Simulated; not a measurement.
Mg2ZnO3 in space group P-3m1 (No. 164; Mg on 2d, Zn on 1a, O on 2d, O on 1b) under volume change, DFT-PBEsol with PAW potentials, shape and atoms relaxed at each volume.

| V (Å³/atom) | E − E(relaxed) (meV/atom) | P (GPa) | gap on the k-mesh (eV) |
|---|---|---|---|
| 8.619 | 47.0 | 19.19 | 3.75 |
| 8.903 | 19.8 | 11.75 | 3.50 |
| 9.187 | 4.7 | 5.41 | 3.27 |
| 9.471 | 0.0 | 0.00 | 3.06 |
| 9.755 | 4.2 | -4.62 | 2.86 |
| 10.040 | 16.0 | -8.57 | 2.67 |
| 10.324 | 34.3 | -11.95 | 2.49 |

Task: What does a third-order Birch–Murnaghan fit give for V₀, B₀ and B′?

Result: V₀ = 9.47 Å³/atom, B₀ = 166 GPa, B′ = 4.2.

Task: How does the gap respond to pressure near equilibrium?

Result: dE_g/d ln V ≈ -7.0 eV, so dE_g/dP = −(dE_g/d ln V)/B₀ ≈ 42 meV/GPa (for the gap sampled on this mesh).

The workflow started from a Materials Project entry (that database holds measured and hypothetical structures alike); the Crystallography Open Database copy checked does not list it. With Mg and Zn taken as one species the cell has the higher symmetry Fm-3m, so it may be an ordered model of a mixed-site phase. Whether it is the stable phase at ambient conditions was not checked. The PBEsol relaxation kept the symmetry of its start; of distortions, only those at the zone centre were tested.

Potentials: the later of the program's two PAW sets.
